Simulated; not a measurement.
GaNi3:
```
CELL_PARAMETERS angstrom
      3.53905     0.00000     0.00000
      0.00000     3.53905     0.00000
      0.00000     0.00000     3.53905
ATOMIC_POSITIONS crystal
  Ga 0.00000 0.00000 0.00000
  Ni 0.50000 0.00000 0.50000
  Ni 0.00000 0.50000 0.50000
  Ni 0.50000 0.50000 0.00000
```
The run started spin-polarised and ended ferromagnetic.

Relaxed with r²SCAN. Special points in fractions of this cell's reciprocal vectors: Γ (0.000, 0.000, 0.000); X (0.000, 0.500, 0.000); M (0.500, 0.500, 0.000); R (0.500, 0.500, 0.500).

List the band energies nearest the Fermi level at these points for DFT-r²SCAN with PAW potentials.

In eV from the Fermi level; about four levels below and three above (degenerate sets whole), none deeper than 8.9 eV; … stands for higher levels left out; points with the same levels are listed once.

| k | below | above |
|---|---|---|
| Γ ↑ | -0.54 -0.44 -0.44 -0.44 | 0.49 0.49 0.49 |
| X ↑ | -1.48 -1.34 -0.80 -0.43 | 5.31 5.31 6.53 6.53 |
| M ↑ | -1.37 -1.23 -1.09 -0.73 | 0.55 0.55 8.02 |
| R ↑ | -0.58 -0.58 -0.58 -0.45 | 2.20 … |
| Γ ↓ | -1.15 -1.15 -1.15 -0.62 -0.62 | 0.00 0.33 0.33 0.33 |
| X ↓ | -0.95 -0.91 -0.91 -0.50 | 0.54 5.43 5.43 |
| M ↓ | -0.99 -0.90 -0.46 -0.45 | 1.17 1.17 8.07 |
| R ↓ | -1.33 -1.33 -1.33 -0.92 -0.92 -0.61 | 0.23 0.23 0.23 |

Space group Pm-3m (Cu3Au type). The workflow started from a Materials Project entry (that database holds measured and hypothetical structures alike); the Crystallography Open Database copy checked does not list it. Its standing as an ambient phase is unchecked. The cell was relaxed with r²SCAN under the symmetry of its start; whether a distortion lowers the energy is not shown. Magnetic state: ferromagnetic, the only order run, not a proven ground state. Other orbital occupations within this spin state were not tried. For itinerant 3d metals, meta-GGAs of the SCAN family and hybrids are commonly reported to give too large moments. Point labels follow the simple cubic cell of the run. Scalar-relativistic: spin–orbit coupling is off unless named, which matters more the heavier the elements.

Potentials: the later of the program's two PAW sets.
